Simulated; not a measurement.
## How far is this CuO from the hull?

The calculation used DFT PBE, scalar-relativistic, plane waves, PAW. All cells share a 420 eV cutoff and Γ-centred k meshes spaced at most about 0.3 Å⁻¹ (about 0.25 or finer for metals, 2π included).

The zero of energy is the elements' standard structures at the same level (O₂ as a molecule); no fitted shifts are applied.

All energies are static (0 K, no zero-point motion). In such compounds of Cu a zero gap at this level may well be an artefact, since no Hubbard U is applied.

The competitors are the elements and 7 reference phases of this chemical system (from databases or known types: Cu2O, Cu3O, Cu3O4, Cu4O3, Cu8O, CuO, CuO2), relaxed at the same level; other known phases may be missing.

The candidate was reached from: InN type. Only a and b repeat, and vacuum parts the sheet from its images along c.

```
Cu O
1.0
     3.19214    0.00000    0.00000
    -1.59607    2.76447    0.00000
     0.00000    0.00000   33.39007
Cu O
2 2
Direct
  0.00000 0.00000 0.24039
  0.00000 0.00000 0.32864
  0.66667 0.33333 0.23789
  0.33333 0.66667 0.33114
```

Question: Is it stable, and against what?

Answer: Not the lowest form: another structure of the same formula lies lower. Its formation energy is -0.340 eV/atom. The lowest competing phase at this composition is this:

| phase | space group | source | share of atoms | ΔE_f (eV/atom) |
| --- | --- | --- | --- | --- |
| CuO | Cccm (No. 66) | Materials Project | 1.0000 | -0.570 |

The candidate lies 0.23 eV/atom above this phase. The rivals are bulk phases, so the margin includes the cost of making a free sheet.
